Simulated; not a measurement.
AlN:
```cif
data_AlN
_chemical_formula_sum 'Al1 N1'
_space_group_name_H-M_alt 'P 1'
_space_group_IT_number 1
_cell_length_a 2.85991
_cell_length_b 2.85991
_cell_length_c 2.85991
_cell_angle_alpha 60.000
_cell_angle_beta 60.000
_cell_angle_gamma 60.000
loop_
_space_group_symop_operation_xyz
  'x, y, z'
loop_
_atom_site_label
_atom_site_type_symbol
_atom_site_fract_x
_atom_site_fract_y
_atom_site_fract_z
_atom_site_occupancy
Al1 Al 0.50000 0.50000 0.50000 1
N1 N 0.00000 0.00000 0.00000 1
```

Relaxed with PBEsol.

**Question.** Decompose the optical modes at the zone centre into irreducible representations, and say which are infrared and Raman allowed.

**Answer.** Point group m-3m: Γ_opt = T1u. Infrared: T1u. Raman: none.

**Question.** Assign frequencies (DFPT, PBEsol in a plane-wave PAW code; without the LO–TO term).

**Answer.** T1u 463 cm⁻¹.

Space group Fm-3m (rock salt). This is a known high-pressure phase of the composition, computed here at zero pressure and temperature. The cell was relaxed with PBEsol under the symmetry of its start; phonons on a q-mesh show no instability. The volume moved by -16 % from the start of the relaxation.

Potentials: the earlier of the program's two PAW sets. The files were generated under PBE; for other functionals the program regenerates the frozen cores, and for LDA and PBEsol the local potential too.
